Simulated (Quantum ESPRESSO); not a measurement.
```
CELL_PARAMETERS angstrom
      3.24171     1.87160     2.11810
     -3.24171     1.87160     2.11810
      0.00000    -3.74320     2.11810
ATOMIC_POSITIONS crystal
  La 0.50000 0.50000 0.50000
  Al 0.00000 0.00000 0.00000
  H  0.93912 0.29380 0.29380
  H  0.06088 0.70620 0.70620
  H  0.29380 0.93912 0.29380
  H  0.70620 0.06088 0.70620
  H  0.29380 0.29380 0.93912
  H  0.70620 0.70620 0.06088
```
The cell was made here from a computed Materials Project entry: strained by +1 % along the unique axis and by -0.5 % across it, atoms relaxed (PBE without dispersion, pw.x of a modified build of Quantum ESPRESSO, symmetry kept). The parent is LaAlH6 in R-3m; whether this form has been observed was not checked. Stability against distortions was not tested. The run has no spin polarisation.

A lattice sum over point charges, one formal value an element (La +3, Al +3, H -1), with no Sternheimer factor, costs far less than a self-consistent run. Taken along the main axis of each site's self-consistent tensor, it gives:

| site | V along that axis, point charges (a.u.) |
|---|---|
| La (atom 1) | 0.017 |
| Al (atom 2) | -0.010 |
| H (atoms 3, 4, 5, 6, 7, 8) | 0.141 |

**Question.** How do the values of the PAW reconstruction of the field gradient on a scalar-relativistic PBE ground state (Quantum ESPRESSO, JTH datasets) compare?

**Answer.** 
| site | Vzz, PAW (a.u.) | PAW over point charges |
|---|---|---|
| La | 0.231 | 14 |
| Al | -0.205 | 21 |
| H | 0.068 | 0.5 |
  Cores are frozen. Against all-electron runs on small test molecules, this scheme's |Vzz| missed by −7 % on Al, −3 to +1 % on H. La had no test against all-electron runs. Spin–orbit coupling is left out, a limit on La.
